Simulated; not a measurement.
CaBr₂:
```
CaBr2
1.0
    6.71066     0.00000     0.00000
    0.00000     6.96641     0.00000
    0.00000     0.00000     4.38498
Ca Br
2 4
Cartesian
  0.00000   0.00000   0.00000
  3.35533   3.48321   2.19249
  1.84802   2.29312   0.00000
  4.86263   4.67329   0.00000
  5.20335   1.19008   2.19249
  1.50731   5.77633   2.19249
```

Relaxed with PBE. Special points in fractions of this cell's reciprocal vectors: Γ (0.000, 0.000, 0.000); X (0.500, 0.000, 0.000); S (0.500, 0.500, 0.000); Y (0.000, 0.500, 0.000); Z (0.000, 0.000, 0.500); U (0.500, 0.000, 0.500); R (0.500, 0.500, 0.500); T (0.000, 0.500, 0.500).

Question: List the band energies nearest the valence-band maximum at these points for the unnamed program at the PBE level (PAW).

Answer: In eV from the valence-band maximum; about four levels below and three above (degenerate sets whole), none deeper than 8.9 eV; points with the same levels are listed once.

```
k                    below                above
-  -----------------------  -------------------
Γ   -0.40 -0.13 -0.12 0.00       4.55 4.60 4.98
X  -0.70 -0.70 -0.15 -0.15  4.95 4.95 5.66 5.66
S  -0.61 -0.61 -0.56 -0.56  4.82 4.82 5.48 5.48
Y  -0.74 -0.74 -0.27 -0.27  4.93 4.93 5.68 5.68
Z  -0.80 -0.80 -0.56 -0.56  5.47 5.47 5.57 5.57
U  -0.74 -0.74 -0.32 -0.32  5.01 5.01 5.71 5.71
R  -0.39 -0.39 -0.33 -0.33  5.33 5.33 5.34 5.34
T  -0.54 -0.54 -0.49 -0.49  4.78 4.78 5.74 5.74
```

Space group Pnnm. The workflow started from a Materials Project entry (that database holds measured and hypothetical structures alike); the Crystallography Open Database files this formula in space group No. 58, but the cells were not matched. Its standing as an ambient phase is unchecked. Symmetry was held in the PBE relaxation; whether a distortion lowers the energy is not shown. Scalar-relativistic: spin–orbit coupling is off unless named, which matters more the heavier the elements.

Potentials: the later of the program's two PAW sets.
